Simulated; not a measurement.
Al(CH3)2Cl on a (100) slab of KCl (Fm-3m (No. 225)), 3 planes, outer planes KCl (top) and KCl (bottom), 1 a cell of 78.5 Å², relaxed and still whole (its atoms last):

```yaml
crystal:
  lattice:
    - [8.85785, 0.00000, 0.00000]
    - [0.00000, 8.85785, 0.00000]
    - [0.00000, 0.00000, 29.15374]
  atoms:
    - { symbol: K, position: [0.25000, 0.25000, 0.27441] }
    - { symbol: K, position: [0.25000, 0.75000, 0.27441] }
    - { symbol: K, position: [0.75000, 0.25000, 0.27441] }
    - { symbol: K, position: [0.75000, 0.75000, 0.27441] }
    - { symbol: Cl, position: [0.50000, 0.50000, 0.27441] }
    - { symbol: Cl, position: [0.50000, 0.00000, 0.27441] }
    - { symbol: Cl, position: [0.00000, 0.50000, 0.27441] }
    - { symbol: Cl, position: [0.00000, 0.00000, 0.27441] }
    - { symbol: K, position: [0.49931, 0.49867, 0.37971] }
    - { symbol: K, position: [0.49944, 0.00142, 0.38148] }
    - { symbol: K, position: [0.99937, 0.50388, 0.38258] }
    - { symbol: K, position: [0.99927, 0.99614, 0.38188] }
    - { symbol: Cl, position: [0.74563, 0.74852, 0.38329] }
    - { symbol: Cl, position: [0.75110, 0.25169, 0.38130] }
    - { symbol: Cl, position: [0.25305, 0.74859, 0.38333] }
    - { symbol: Cl, position: [0.24761, 0.25163, 0.38123] }
    - { symbol: K, position: [0.74544, 0.75920, 0.49459] }
    - { symbol: K, position: [0.76231, 0.24231, 0.48855] }
    - { symbol: K, position: [0.25180, 0.75910, 0.49462] }
    - { symbol: K, position: [0.23524, 0.24226, 0.48831] }
    - { symbol: Cl, position: [0.99882, 0.99411, 0.48881] }
    - { symbol: Cl, position: [0.99846, 0.50638, 0.48885] }
    - { symbol: Cl, position: [0.49863, 0.01369, 0.48597] }
    - { symbol: Cl, position: [0.49856, 0.48242, 0.48900] }
    - { symbol: Al, position: [0.49700, 0.47524, 0.56930] }
    - { symbol: C, position: [0.68852, 0.37986, 0.58773] }
    - { symbol: H, position: [0.78938, 0.42470, 0.57034] }
    - { symbol: H, position: [0.70618, 0.40033, 0.62461] }
    - { symbol: H, position: [0.68629, 0.25610, 0.58375] }
    - { symbol: C, position: [0.30229, 0.38519, 0.58712] }
    - { symbol: H, position: [0.28231, 0.40921, 0.62367] }
    - { symbol: H, position: [0.20360, 0.43017, 0.56873] }
    - { symbol: H, position: [0.30257, 0.26120, 0.58413] }
    - { symbol: Cl, position: [0.49988, 0.72115, 0.58068] }
```

The calculation used DFT PBE+D3(BJ), scalar-relativistic, plane waves, PAW. Settings: cutoff 420 eV, Γ-centred mesh 2×2×1 on the computed 34-atom cell, Gaussian smearing of 0.05 eV; no spin polarisation. The cell repeats along c with a dipole correction in the vacuum.

It binds with 1.38 eV a molecule against the clean slab and the free molecule (no zero-point or thermal terms); its shortest contact is Al–Cl 2.34 Å. Take first-order desorption with no barrier to adsorption, no reaction on the face and an assumed prefactor of 10^13 s⁻¹.

Q: How long does a molecule stay at 400 K?

A: τ = ν⁻¹·exp(E/k_BT) with k_BT = 0.0345 eV: E/k_BT = 40.0, so τ ≈ 2×10^4 s. It outlasts a purge of seconds.

Q: Where does its peak lie in a desorption experiment heated at 5 K/s?

A: The peak obeys E/(k_B·T_p²) = (ν/β)·exp(−E/k_BT_p). Solving gives T_p ≈ 514 K (E/k_BT_p = 31.1). An error of 0.1 eV in E moves it by about 37 K, and larger molecules have larger prefactors, which lowers it.

Q: Is this physisorption or chemisorption?

A: The tightest contact, Al–Cl 2.34 Å, is 1.05 times the sum of covalent radii, and deformation and lateral interaction add up to +0.49 eV. This is chemisorption.

The molecule may also break up before it leaves, which wasn't tried.

Wall-clock times, where recorded: PBE+D3(BJ) cell relaxation (2 atoms), 1.4 s; PBE+D3(BJ) single point (3 runs, 10 to 34 atoms), 4.6 to 28 s each; PBE+D3(BJ) relaxation (5 runs, 10 to 34 atoms), 28 s to 27 min each. They ran on 4 threads of Arm Neoverse V1 or Arm Neoverse V2. Launch command of the longest: `dft run input.yaml --threads 4 --pin off --max-ram 10240MiB --backend cpu --events-out ev --progress --plain --runs-dir out`. Each time covers all that its run computed. The hosts were shared with other jobs. The program was a development build.
